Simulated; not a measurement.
Given:

AlRh:
```cif
data_AlRh
_chemical_formula_sum 'Al1 Rh1'
_space_group_name_H-M_alt 'Pm-3m'
_space_group_IT_number 221
_space_group_name_Hall '-P 4 2 3'
_cell_length_a 2.94834
_cell_length_b 2.94834
_cell_length_c 2.94834
_cell_angle_alpha 90.000
_cell_angle_beta 90.000
_cell_angle_gamma 90.000
loop_
_atom_site_label
_atom_site_type_symbol
_atom_site_symmetry_multiplicity
_atom_site_Wyckoff_symbol
_atom_site_fract_x
_atom_site_fract_y
_atom_site_fract_z
_atom_site_occupancy
Al1 Al 1 a 0.00000 0.00000 0.00000 1
Rh1 Rh 1 b 0.50000 0.50000 0.50000 1
```

This is the LDA-relaxed structure.

### Question
All from the unnamed program at the LDA level (PAW), unless another level is named. Give the density of states at the Fermi level.

### Answer
0.22 states/eV per atom (mean over ±0.08 eV).

### Question
Give the formation energy from the elements (no fitted shifts).

### Answer
-1.12 eV/atom.

The workflow started from a Materials Project entry (that database holds measured and hypothetical structures alike); the Crystallography Open Database copy checked does not list it. Its standing as an ambient phase is unchecked. The cell was relaxed with LDA under the symmetry of its start; its stability against distortions is not shown here. The run is not spin-polarised. The references are the lowest solids computed at this level, not always the standard phases. Spin–orbit coupling is left out wherever it is not named.

Potentials: the earlier of the program's two PAW sets. The files were generated under PBE; for other functionals the program regenerates the frozen cores, and for LDA and PBEsol the local potential too.
